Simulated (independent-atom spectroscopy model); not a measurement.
Calculated for a thin film: kinematic factor at the mean atomic weight, Rutherford cross section in the laboratory frame with L'Ecuyer screening, area = atoms × cross section. Energy loss, isotope splitting and nuclear resonances are left out, resolution is ideal, and atoms about as light as the ion give no peak. Conditions: 2 MeV ⁴He ions, scattering angle 170°.

Problem. Which composition gives this spectrum?

```
energy (keV)  relative intensity
        1034                 8.2
        1131                11.3
        1786               100.0
```

In this model the signal per atom, relative to the largest, is 0.0410 for the peak at 1034, 0.0566 for the peak at 1131, 1.00 for the peak at 1786.

A. Ce₂MgSi₂
B. Ce₆Mg₂₃Si
C. CeMgSi₂
D. CeMg₂Si₂

Solution. D. Assignments: 1034 Mg, 1131 Si, 1786 Ce. Intensity over signal per atom gives Mg 8.2/0.0410 ≈ 200, Si 11.3/0.0566 ≈ 200, Ce 100.0/1.00 ≈ 100, in the ratio 2 : 2 : 1.
